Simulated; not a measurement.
# In14O24Sn2, first-principles data

In14O24Sn2:
```
In14O24Sn2
1.0
    7.29170     5.16549     0.00000
   -7.29170     5.16549     0.00000
   -7.28411     0.00000     7.31666
In O Sn
14 24 2
Direct
  0.50000   0.50000   0.50000
  0.50000   0.50000   0.00000
  0.21694   0.21694   0.25000
  0.74771   0.24898   0.96621
  0.24898   0.74771   0.53379
  0.46790   0.03425   0.21673
  0.03425   0.46790   0.28327
  0.28374   0.28374   0.75000
  0.75102   0.25229   0.46621
  0.53210   0.96575   0.78327
  0.25229   0.75102   0.03379
  0.96575   0.53210   0.71673
  0.78306   0.78306   0.75000
  0.71626   0.71626   0.25000
  0.26376   0.00615   0.53674
  0.78112   0.95957   0.04526
  0.95957   0.78112   0.45474
  0.73299   0.53533   0.73926
  0.53533   0.73299   0.76074
  0.22478   0.95412   0.26586
  0.95412   0.22478   0.23414
  0.22630   0.49519   0.77033
  0.46467   0.26701   0.23926
  0.77522   0.04588   0.73414
  0.04043   0.21888   0.54526
  0.26701   0.46467   0.26074
  0.21888   0.04043   0.95474
  0.04588   0.77522   0.76586
  0.73634   0.45893   0.50607
  0.45893   0.73634   0.99393
  0.00615   0.26376   0.96326
  0.73624   0.99385   0.46326
  0.26366   0.54107   0.49393
  0.54107   0.26366   0.00607
  0.99385   0.73624   0.03674
  0.50481   0.77370   0.27033
  0.77370   0.50481   0.22967
  0.49519   0.22630   0.72967
  0.00000   0.00000   0.50000
  0.00000   0.00000   0.00000
```

Space group C2/c (No. 15); conventional cell a = 14.583 Å, b = 10.331 Å, c = 10.324 Å, α = 90.00°, β = 134.87°, γ = 90.00°.

Method: DFT-PBE with PAW potentials. Structure relaxed to zero pressure with the same functional. Other levels are named where they apply.

Cell and energy:

```
Item                                                           Result
-----------------------------------------------------  --------------
Volume per atom                                              13.78 Å³
Density                                                    6.72 g/cm³
Formation energy from the elements (no fitted shifts)  -1524 meV/atom
```

Electronic structure:

```
Property                                                                     Value
------------------------------------  --------------------------------------------
Electronic character                                             metallic (no gap)
Density of states at the Fermi level  0.04 states/eV per atom (mean over ±0.08 eV)
```

Charges:

```
Item                                            Value
-------------  --------------------------------------
Bader charges  In +1.78 to +1.79, O -1.23, Sn +2.26 e
```

The start of the workflow was typed in or built on a structure type; neither database checked (COD, Materials Project) lists it. Whether it is the stable phase at ambient conditions was not checked. Symmetry was held in the PBE relaxation; its stability against distortions is not shown here. A small band overlap can be real or an error of a semilocal functional. The references are the lowest solids computed at this level, not always the standard phases (solids in place of the gases). Scalar-relativistic: spin–orbit coupling is off unless named, which matters more the heavier the elements.

Potentials: the later of the program's two PAW sets.
